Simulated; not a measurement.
## Structures of Ta₂Pb: which is lowest?

Plane-wave DFT with scalar-relativistic PAW potentials, cutoff 420 eV, Γ-centred meshes chosen by cell and gap, Gaussian smearing with energies taken to zero width. Every cell was relaxed (cell and atoms) in a run of its own, within the symmetry of its start. Functional: PBEsol.

Relaxed structures (starts from databases or built by putting these elements on another compound's sites):
A. P-3m1, 3 atoms in the computed cell, a = 3.276 Å, c = 6.694 Å; sites (symmetry × multiplicity) Ta 3m. × 2, Pb -3m. × 1; start: built
B. I4/mcm, 6 atoms in the computed cell, a = 6.463 Å, c = 5.801 Å; sites (symmetry × multiplicity) Ta m.2m × 8, Pb 422 × 4; start: built

**Question.** Rank them by energy. Could pressure change the order?

**Answer.**
```csv
structure,group,E − E(lowest) (meV/atom),V (Å³/atom),gap on mesh (eV)
A,P-3m1,0.0,20.75,0.00
B,I4/mcm,219,20.19,0.00
```

A is lowest, 219 meV/atom under B. The two lowest differ in volume by under 3 %, too little for a first-order estimate of what pressure does to that pair (other pairs aren't weighed here); with rigid cells even 3 % in favour of the higher one would need about 56 GPa. Other structures may lie lower than all of these, and vibrations aren't counted.

Spin-orbit coupling is left out, which matters for the bands of heavy elements. For Tl, Pb and Bi spin-orbit coupling shifts energies too.

Run times: of two timed runs behind this (PBEsol cell relaxation; inputs of 3 to 6 atoms), the shorter took 15 s of wall time and the longer 37 s, on one thread of Intel Xeon 6975P-C (Granite Rapids). Launch command: `dft run input.yaml --threads 1 --pin off --max-ram 2560MiB --backend cpu --events-out ev --progress --plain --runs-dir out`. The hosts were shared, and the program was a development build.
